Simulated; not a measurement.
YbZn:
```
CELL_PARAMETERS angstrom
      3.54404     0.00000     0.00000
      0.00000     3.54404     0.00000
      0.00000     0.00000     3.54404
ATOMIC_POSITIONS crystal
  Zn 0.50000 0.50000 0.50000
  Yb 0.00000 0.00000 0.00000
```

Relaxed with r²SCAN.

Map the valence electron density (e/Å³), cut off at 3 on the plane through (0.500, 0.500, 0.500) spanned by u = [1, 0, 0] and v = [0, 1, 1] in lattice vectors, from the unnamed program at the r²SCAN level (PAW).

x is the fraction of u, y of v (the angle between them is 90°; rows are the nearest grid lines); atoms in the plane: Zn at (0.00, 0.00), Yb at (0.50, 0.50).
```
|@@@#:         :#@@@|
|@@@+:         :+@@@|
|@@%-.         .-%@@|
|*+-.           .-+*|
|:..             ..:|
|                   |
|                   |
|      ..:-:..      |
|     .-*@@@*-.     |
|     :#@@@@@#:     |
|    .=@@@@@@@=.    |
|    .*@@@@@@@*.    |
|    .*@@@@@@@*.    |
|    .=@@@@@@@=.    |
|     :#@@@@@#:     |
|     .-*@@@*-.     |
|      ..:-:..      |
|                   |
|                   |
|:..             ..:|
|*+-.           .-+*|
|@@%-.         .-%@@|
|@@@+:         :+@@@|
|@@@#:         :#@@@|
```
Scale: ten equal steps from 0.074 (start of ' ') to 3.00 (end of '@'), in the order ' .:-=+*#%@'; x runs from 0.000 to 1.00, y from 0.000 (bottom) to 1.00 (top).

The density is the valence pseudo-density with augmentation charge, so density and ELF within about 1 Å of a nucleus are not all-electron values.

Space group Pm-3m (CsCl type). The workflow started from an entry of the Crystallography Open Database (COD). Whether it is the stable phase at ambient conditions was not checked. The r²SCAN relaxation kept the symmetry of its start; whether a distortion lowers the energy is not shown. The workflow began spin-polarised and lost its moments. The state shown is non-magnetic. The cell computed holds one Yb atom, so antiferromagnetic order between Yb atoms was not tried. The 4f shell is in the valence. No Hubbard U is applied. Scalar-relativistic: spin–orbit coupling is off unless named, which matters more the heavier the elements.

Potentials: the later of the program's two PAW sets.
